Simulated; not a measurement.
LiBr (rock salt, Fm-3m) at seven volumes, plane-wave PAW PBEsol, scaled uniformly. One row is withheld.

```json
[
 {"V (Å³/atom)": "18.021", "P (GPa)": "?", "gap on the k-mesh (eV)": "?"},
 {"V (Å³/atom)": "18.615", "P (GPa)": "2.04", "gap on the k-mesh (eV)": "5.29"},
 {"V (Å³/atom)": "19.209", "P (GPa)": "0.94", "gap on the k-mesh (eV)": "5.13"},
 {"V (Å³/atom)": "19.803", "P (GPa)": "0.00", "gap on the k-mesh (eV)": "4.98"},
 {"V (Å³/atom)": "20.398", "P (GPa)": "-0.80", "gap on the k-mesh (eV)": "4.85"},
 {"V (Å³/atom)": "20.992", "P (GPa)": "-1.48", "gap on the k-mesh (eV)": "4.73"},
 {"V (Å³/atom)": "21.586", "P (GPa)": "-2.05", "gap on the k-mesh (eV)": "4.62"}
]
```

Question: Fit the shown pressures and predict the withheld one.

Answer: P = (3/2)B₀(x^(7/2) − x^(5/2))[1 + (3/4)(B′ − 4)(x − 1)] with x = (V₀/V)^(2/3). Least squares on the six rows gives V₀ = 19.802 Å³/atom, B₀ = 28.8 GPa, B′ = 4.42. At V = 18.021, x = 1.0648 and P = 3.34 GPa. The run itself gave 3.35 GPa.

Question: Do the same for the gap.

Answer: A parabola in y = ln(V/V₀) gives E_g = 4.98 + (-4.7)y + (5)y² eV; at y = -0.0942 that is 5.47 eV. The run gave 5.46 eV.

The PBEsol relaxation kept the symmetry of its start. Scalar-relativistic: spin–orbit coupling is off unless named, which matters more the heavier the elements.

Potentials: the later of the program's two PAW sets.
